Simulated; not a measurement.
Values for one crystal, relaxed and computed with plane-wave PAW r²SCAN; other levels are named.

Volume per atom: 14.38 Å³
Electronic character: metallic (no gap)
Hill bulk and shear moduli: 138 and 55.8 GPa
Formation energy from the elements (no fitted shifts): -0.53 eV/atom
Density of states at the Fermi level: 0.49 states/eV per atom (mean over ±0.08 eV)
Debye temperature from the elastic constants: 489 K
Zone-centre stability: no imaginary mode at Γ

Q: Which compound is it?
A. Hf2Si, I4/mcm (Hf on 8h, Si on 4a)
B. TiSi, Cmmm (Ti on 2b, Si on 2d)
C. EuZnSi, P6_3/mmc (Eu on 2a, Zn on 2c, Si on 2d)
D. CeCoSi, P4/nmm (Ce on 2c, Co on 2a, Si on 2c)

A: B, TiSi, Cmmm (Ti on 2b, Si on 2d)

The first step of the workflow began from a Materials Project structure, measured or hypothetical; the Crystallography Open Database copy checked does not list it. COD files the formula under space group No. 25, so this cell is another polymorph or a model. Whether it is the stable phase at ambient conditions was not checked. The r²SCAN relaxation kept the symmetry of its start. The run is not spin-polarised. As this level gives no gap, shear constants depend on the k-mesh and smearing (Fermi–Dirac, 0.1 eV here). On the denser mesh and wider smearing of the elastic run this cell carries a stress of 0.3 GPa. The references are the lowest solids computed at this level, not always the standard phases.

Potentials: the later of the program's two PAW sets.
